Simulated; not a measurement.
A relaxed structure of SnSe. Space group Fm-3m (No. 225), rock salt type. Method: PBE (plane waves to 420 eV, PAW, scalar-relativistic).

```cif
data_SeSn
_chemical_formula_sum 'Se1 Sn1'
_space_group_name_H-M_alt 'P 1'
_space_group_IT_number 1
_cell_length_a 4.28581
_cell_length_b 4.28581
_cell_length_c 4.28581
_cell_angle_alpha 60.000
_cell_angle_beta 60.000
_cell_angle_gamma 60.000
loop_
_space_group_symop_operation_xyz
  'x, y, z'
loop_
_atom_site_label
_atom_site_type_symbol
_atom_site_fract_x
_atom_site_fract_y
_atom_site_fract_z
_atom_site_occupancy
Se1 Se 0.00000 0.00000 0.00000 1
Sn1 Sn 0.50000 0.50000 0.50000 1
```

| Quantity | Value |
|---|---|
| Volume per atom | 27.83 Å³ |
| Density | 5.90 g/cm³ |
| Shortest distances | Se–Sn 3.03 Å |
| k-mesh | 9×9×9 |

No spin polarisation in the result.

The run could not lose the symmetry of its start.

All atoms sit on sites fixed by symmetry, so only the cell could relax.

The first start was generated by placing the elements on the sites of a structure type. A measured structure of SnSe has the same space group, Fm-3m (No. 225); the sites were not compared with it. Another known form has space group No. 62.
